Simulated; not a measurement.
## HfNi5, relaxation

Launch command:

```bash
dft run input.yaml --threads 1 --pin off --max-ram 2560MiB --backend cpu --events-out ev --progress --plain --runs-dir out
```

Input:

```yaml
crystal:
  lattice:
    - [4.728916, 0.0, 0.0]
    - [-2.364458, 4.095362, 0.0]
    - [0.0, 0.0, 3.88118]
  atoms:
    - { symbol: Ni, position: [0.5, 0.0, 0.5] }
    - { symbol: Ni, position: [0.5, 0.5, 0.5] }
    - { symbol: Ni, position: [0.0, 0.5, 0.5] }
    - { symbol: Hf, position: [0.0, 0.0, 0.0] }
    - { symbol: Ni, position: [0.3333, 0.6667, 0.0] }
    - { symbol: Ni, position: [0.6666, 0.3333, 0.0] }
  symmetry: { tolerance: 0.0003 }
kpoints:
  mp_grid: { grid: [5, 5, 5], shift: [0, 0, 0] }
magnetization:
  spin_polarized: false
scf:
  occupations: { method: fermi_dirac }
  mixing: { algorithm: msr1, beta: 0.1 }
hamiltonian:
  pseudopotentials: { kind: paw }
  xc: r2scan
basis:
  ecutwfc: "33.1 Ry"
output:
  forces: true
  stress: true
  eigenvalues: true
relax:
  max_steps: 40
  cell: {}
```

Origin of the cell: a known structure type with other elements, at an estimated volume, so it need not be a known compound.

The smearing width isn't typed, so it takes its default of 0.1 eV.

Output (shortened):

```
Warning: the atoms were moved onto the symmetric positions of the space group found under crystal.symmetry.tolerance 3.0e-4 (fractional; no operation is sought that the atoms, as they stand i […]
Warning: basis.ecutwfc = 450.348442 eV is below the records' recommended 500 eV, and the density's cutoff is lower with it unless basis.ecutrho_ratio is high enough to keep the records' densi […]
Pseudopotentials: kind: paw
Pseudopotential: Ni, paw, valence charge 18, recommended cutoff 500 eV (meta_gga), Ni.paw
Pseudopotential: Hf, paw, valence charge 26, recommended cutoff 500 eV (meta_gga), Hf.paw
Functional definition: r2SCAN
  exchange = r2scan_x(k0 = k0, k1 = k1, a1 = a1)
  correlation = r2scan_c
Crystal: 6 atoms, lattice volume = 75.165 Å³
Basis set: ecut = 450.348442 eV, 1675 PW (Γ), exchange–correlation on 144×144×108 points (64 copies of the dense FFT grid, shifted against one another)
Bands: 70, of which v1, the nominal top of the filled ones, is band 58 counted from 1 (57 counted from 0)
[… 9 lines left out …]
Initial density: superposition of atomic densities (neutral atoms: chi_scale 0, normalization atom), corrected by the library's trained network
Functional: x = r2scan, c = r2scan; τ floored in thin density (d = 2e-4 eV/Å³)
SCF iter   1: F=—  HF=-44960.940365 eV  Δρ=3.29e-2  dr2=7.64e-1  dr2_τ=2.51e-1  defer=20
SCF iter   2: F=—  HF=-44961.158324 eV  Δρ=2.65e-2  dr2=4.84e-1  dr2_τ=6.18e-3  defer=39
SCF iter   3: F=—  HF=-44961.127635 eV  Δρ=1.34e-2  dr2=7.03e-2  dr2_τ=5.47e-4  defer=39
SCF iter   4: F=—  HF=-44961.118881 eV  Δρ=5.52e-3  dr2=2.33e-2  dr2_τ=1.72e-4  defer=39
SCF iter   5: F=—  HF=-44961.117418 eV  Δρ=3.24e-3  dr2=1.52e-2  dr2_τ=1.54e-4  defer=38
SCF iter   6: F=—  HF=-44961.116896 eV  Δρ=2.69e-3  dr2=2.82e-3  dr2_τ=5.30e-5  defer=38
SCF iter   7: F=—  HF=-44961.117460 eV  Δρ=2.50e-3  dr2=2.34e-3  dr2_τ=2.58e-5  defer=38
SCF iter   8: F=—  HF=-44961.117494 eV  Δρ=1.18e-3  dr2=6.11e-4  dr2_τ=5.48e-6  defer=38
SCF iter   9: F=—  HF=-44961.117432 eV  Δρ=5.41e-4  dr2=1.26e-4  dr2_τ=1.14e-6  defer=38
SCF iter  10: F=—  HF=-44961.117412 eV  Δρ=1.01e-4  dr2=6.58e-6  dr2_τ=8.28e-8  defer=38
SCF iter  11: F=—  HF=-44961.117425 eV  Δρ=3.27e-5  dr2=9.68e-7  dr2_τ=4.54e-9  defer=38
SCF iter  12: F=—  HF=-44961.117426 eV  Δρ=3.99e-5  dr2=8.22e-7  dr2_τ=4.87e-9  defer=38
SCF iter  13: F=—  HF=-44961.117425 eV  Δρ=1.19e-5  dr2=1.05e-7  dr2_τ=2.65e-9  defer=38
SCF iter  14: F=-44961.117425 eV  HF=-44961.117425 eV  Δρ=6.98e-6  dr2=3.41e-8  dr2_τ=2.09e-10
relax step   1: F+E_penalty+E_count = -44961.117425 eV  Δ(F+E_penalty+E_count) = +0.000e0 eV  max|allowed force component| = 1.812e-17 eV/Å  Δτ_max = 0.0000 Å  P = -3.167 GPa  Ω = 75.165 Å³ […]
relax step   2: F+E_penalty+E_count = -44961.138634 eV  Δ(F+E_penalty+E_count) = -2.121e-2 eV  max|allowed force component| = 3.932e-17 eV/Å  Δτ_max = 0.0000 Å  P = -0.690 GPa  Ω = 74.233 Å³ […]
relax step   3: F+E_penalty+E_count = -44961.141569 eV  Δ(F+E_penalty+E_count) = -2.934e-3 eV  max|allowed force component| = 2.197e-17 eV/Å  Δτ_max = 0.0000 Å  P = +0.170 GPa  Ω = 73.926 Å³ […]
relax step   4: F+E_penalty+E_count = -44961.141525 eV  Δ(F+E_penalty+E_count) = +4.365e-5 eV  max|allowed force component| = 6.939e-18 eV/Å  Δτ_max = 0.0000 Å  P = +0.024 GPa  Ω = 73.977 Å³ […]
relax step   5: F+E_penalty+E_count = -44961.139599 eV  Δ(F+E_penalty+E_count) = +1.926e-3 eV  max|allowed force component| = 6.939e-18 eV/Å  Δτ_max = 0.0000 Å  P = +0.020 GPa  Ω = 73.977 Å³  stress off target by 3.29e-2 GPa […]
SCF 5 converged in 10 iterations: F = -44961.139599 eV  dr2 = 3.91e-11
basis re-selected at this cell: Δ(F+E_penalty+E_count) = +1.926e-3 eV, ΔP = -0.004 GPa vs the last step (what re-selecting the basis moved, of the pressure what is left beyond the Pulay corre […]
SCF converged after 10 iterations
Free energy (F): -44961.139599 eV
Harris-Foulkes:  -44961.139599 eV  (|F-HF|=2.18e-11)
Internal energy: -44960.908610 eV  (E = F + TS)
E sigma→0 (E₀):  -44961.024105 eV
Entropy (-TS):   -0.230989 eV (-38.498 meV/atom)
Fermi energy:    19.309100 eV
--- Per-component energies (eV) ---
  E_band       = -1432.264236
  E_kinetic    = 1839.625247
  E_local      = -22525.648538  (includes V_loc(G=0)·N_el)
  E_nonlocal   = 1944.539633
  E_hartree    = 9751.378152
  E_xc         = -679.798939
  E_vxc        = -882.966782  (∫ρ·V_xc dr)
  E_paw        = -15166.478613  (= ΣΔE_a)
  E_vpaw       = -1369.397828  (= ΣTr[D̂ρ^β])
  E_aug_tail   = 0.001229  (compensation charges beyond the density's cutoff)
  E_vtau       = 58.827344  (kinetic-family band-sum trace: ∫τ·v_τ [+ j·A + Jᵃ·Aᵃ] dr)
  E_ewald      = -20123.347961
  E_core_change = -1.178821  (= ΣΔE_core)
  E_smearing   = -0.230989  (= −TS)
  Σ components = -44961.139599   (vs F -44961.139599, Δ=0.00e0)
--- Forces (eV/Å), atoms counted from 1 ---
  atom   1  Ni    -0.000000     0.000000     0.000000
  atom   2  Ni    -0.000000     0.000000     0.000000
  atom   3  Ni     0.000000     0.000000     0.000000
  atom   4  Hf     0.000000     0.000000     0.000000
  atom   5  Ni    -0.000000     0.000000     0.000000
  atom   6  Ni    -0.000000     0.000000     0.000000
  max |Σ_I F_I| component: 1.39e-17 eV/Å
--- Stress (GPa, compression-positive) ---
        0.013390       0.000000       0.000000
        0.000000       0.013390       0.000000
        0.000000       0.000000       0.032870
  P = ⅓ Tr σ = 0.0199 GPa (0.199 kbar)
--- Relaxed structure (4 steps of the walk, 4 accepted, 1 SCFs on fresh bases) ---
  F+E_penalty+E_count = -44961.139599 eV   max|allowed force component| = 6.939e-18 eV/Å   (the final SCF, on the basis selected at the relaxed cell)
  cell:  # Å, volume = 73.9775 Å³
    - [4.677640, 0.0, 0.0]
    - [-2.338820, 4.050955, 0.0]
    - [0.0, 0.0, 3.904050]
  atoms:
    - { symbol: Ni, position: [0.5, 0.0, 0.500000] }
    - { symbol: Ni, position: [0.5, 0.500000, 0.500000] }
    - { symbol: Ni, position: [-2.775e-17, 0.500000, 0.500000] }
    - { symbol: Hf, position: [-5.393e-18, 0.0, 0.0] }
    - { symbol: Ni, position: [0.333333, 0.666667, 0.0] }
    - { symbol: Ni, position: [0.666667, 0.333333, 0.0] }
```

Caveats: no spin polarisation, so a magnetic state may lie lower; no spin-orbit coupling, though heavy elements are present; the cutoff lies below the datasets' advice; the k mesh is coarse if the cell is a metal; the relaxation held the start's symmetry, so the end may be a saddle point.

It ran for 45 s of wall time on 1 CPU thread(s) of a shared host, from the program's own first density.
